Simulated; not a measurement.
## Relaxing Co₂SiSn

Method: DFT PBEsol, scalar-relativistic, plane waves, PAW. Run with 420 eV cutoff, 12×12×6 k-mesh, Gaussian smearing of 0.10 eV, no spin polarisation.

What was changed: 3 of 6 Sn sites taken by Si, cell and atoms relaxed.

Command:

```bash
dft run input.yaml --threads 2 --pin off --max-ram 5120MiB --backend cpu --events-out ev --progress --plain --runs-dir out
```

Input:

```yaml
crystal:
  lattice:
    - [2.4994672362, -4.329204245, 0.0]
    - [-4.9989344724, 0.0, 0.0]
    - [0.0, 0.0, -7.8685941707]
  atoms:
    - { symbol: Co, position: [0.5, 0.0, 0.5] }
    - { symbol: Co, position: [0.5, 0.0, 0.0] }
    - { symbol: Co, position: [0.5, 0.5, 0.5] }
    - { symbol: Co, position: [0.5, 0.5, 0.0] }
    - { symbol: Co, position: [0.0, 0.5, 0.0] }
    - { symbol: Co, position: [0.0, 0.5, 0.5] }
    - { symbol: Si, position: [0.6666666667, 0.3333333333, 0.25] }
    - { symbol: Sn, position: [0.6666666667, 0.3333333333, 0.75] }
    - { symbol: Sn, position: [0.3333333333, 0.6666666667, 0.25] }
    - { symbol: Si, position: [0.3333333333, 0.6666666667, 0.75] }
    - { symbol: Sn, position: [0.0, 0.0, 0.5] }
    - { symbol: Si, position: [0.0, 0.0, 1.0] }
basis:
  ecutwfc: 420
kpoints:
  mp_grid: { grid: [12, 12, 6] }
hamiltonian:
  xc: pbesol
scf:
  occupations: { method: gaussian, width: 0.1 }
output:
  forces: true
  stress: true
  eigenvalues: true
relax:
  adjacent_minimum: "off"
  f_tol: 0.015
  max_steps: 60
  cell: { stress_tol: 0.15 }
```

F is the free energy. Steps run on the plane waves of an earlier cell, but the last one, and at times one on the way, on a freshly chosen basis, so a repeated geometry can differ a little in energy.

Steps:

| step | F − F(1) (eV) | largest force component (eV/Å) | V (Å³/atom) | P (GPa) |
| --- | --- | --- | --- | --- |
| 1 | 0.0000 | 0.065 | 14.191 | 2.57 |
| 2 | -0.0210 | 0.047 | 14.352 | 0.54 |
| 3 | -0.0221 | 0.023 | 14.397 | 0.01 |
| 4 | -0.0221 | 0.001 | 14.397 | 0.00 |
| 5 | -0.0243 | 0.002 | 14.397 | 0.01 |

Relaxed structure:

```xyz
12
Lattice="2.5061 -4.3407 0.0000 -5.0122 0.0000 0.0000 0.0000 0.0000 -7.9412" Properties=species:S:1:pos:R:3 pbc="T T T"
Co    1.2530   -2.1703   -3.9706
Co    1.2530   -2.1703    0.0000
Co   -1.2530   -2.1703   -3.9706
Co   -1.2530   -2.1703    0.0000
Co   -2.5061    0.0000    0.0000
Co   -2.5061    0.0000   -3.9706
Si    0.0000   -2.8938   -1.9922
Sn    0.0000   -2.8938   -5.9579
Sn   -2.5061   -1.4469   -1.9833
Si   -2.5061   -1.4469   -5.9490
Sn    0.0000    0.0000   -3.9706
Si    0.0000    0.0000   -7.9412
```

The structure is trigonal, space group P-3m1 (No. 164). The conventional cell has a = 5.012 Å, b = 5.012 Å, c = 7.941 Å, α = 90.00°, β = 90.00°, γ = 120.00°. Around Co (site symmetry 2/m) lie 2 Si at 2.45 Å and 4 Sn at 2.46 to 2.51 Å and 4 Co at 2.51 Å. Co (site symmetry 2/m) is surrounded by 2 Sn at 2.46 Å and 4 Si at 2.46 to 2.51 Å and 4 Co at 2.51 Å. Around Si (site symmetry 3m) lie 6 Co at 2.45 to 2.46 Å. Around Sn (site symmetry 3m) lie 6 Co at 2.46 Å. Sn (site symmetry -3m) has 6 Co at 2.51 Å as nearest neighbours. Si (site symmetry -3m) has 6 Co at 2.51 Å as nearest neighbours.

The run converged. The run took 3 min on 2 threads of Intel(R) Xeon(R) Platinum 8488C (Sapphire Rapids), with other jobs on the host, peak memory 1.4 GiB.